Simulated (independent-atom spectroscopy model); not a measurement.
**X-ray fluorescence of BaNd₂PdO₅**

Material: BaNd₂PdO₅, density 7.323 g/cm³ (from a DFT-relaxed cell). Calculated with the Sherman equation for a thick sample under monochromatic light: primary fluorescence only, ideal detector. Only a fixed set of main lines is modelled (Kα, Kβ; from Sc Lℓ, Lη, Lα, Lβ1-4,6,15, Lγ1-3; from Gd Mα and Mβ, which are rough), and Siegbahn partners within 80 eV are merged at their weighted mean. Lines under 1 keV or 0.3 % are left out.

Input settings:

```yaml
task: "xrf"
elements: ["Ba", "Nd", "Pd", "O"]
counts: [1, 2, 1, 5]
density: 7.323   # g/cm^3
photon_energy: 8.048   # keV
incidence_angle: 60   # deg
take_off_angle: 40   # deg
```

Conditions: 8.048 keV photons, incidence 60°, take-off 40° from the surface.

| energy (keV) | assignment | relative intensity | depth (μm) |
| --- | --- | --- | --- |
| 2.838 | Pd Lα1,2 | 3.8 | 0.76 |
| 2.990 | Pd Lβ1 | 1.8 | 0.84 |
| 3.062 | Pd Lβ3,4 | 0.54 | 0.88 |
| 3.172 | Pd Lβ2,15 | 0.39 | 0.94 |
| 3.954 | Ba Lℓ | 0.73 | 1.1 |
| 4.331 | Ba Lη | 0.34 | 1.3 |
| 4.465 | Ba Lα1,2 | 23.4 | 1.3 |
| 4.633 | Nd Lℓ | 3.3 | 1.4 |
| 4.827 | Ba Lβ1 | 14.5 | 1.5 |
| 4.897 | Ba Lβ3,4 | 4.9 | 1.6 |
| 5.146 | Nd Lη | 1.5 | 1.7 |
| 5.157 | Ba Lβ2,15 | 4.6 | 1.7 |
| 5.228 | Nd Lα1,2 | 100.0 | 1.7 |
| 5.531 | Ba Lγ1 | 2.5 | 1.6 |
| 5.722 | Nd Lβ1 | 49.3 | 1.6 |
| 5.723 | Nd Lβ4 | 5.3 | 1.6 |
| 5.804 | Ba Lγ2,3 | 1.1 | 1.6 |
| 5.829 | Nd Lβ3 | 8.2 | 1.6 |
| 5.893 | Nd Lβ6 | 0.87 | 1.6 |
| 6.090 | Nd Lβ2,15 | 15.8 | 1.6 |
| 6.604 | Nd Lγ1 | 7.8 | 1.5 |
| 6.894 | Nd Lγ2,3 | 2.8 | 1.4 |

The depth is the 1/e sampling depth of each line in this geometry.

No peak is listed for O: its lines are not excited, lie outside the range or fall under the cut.
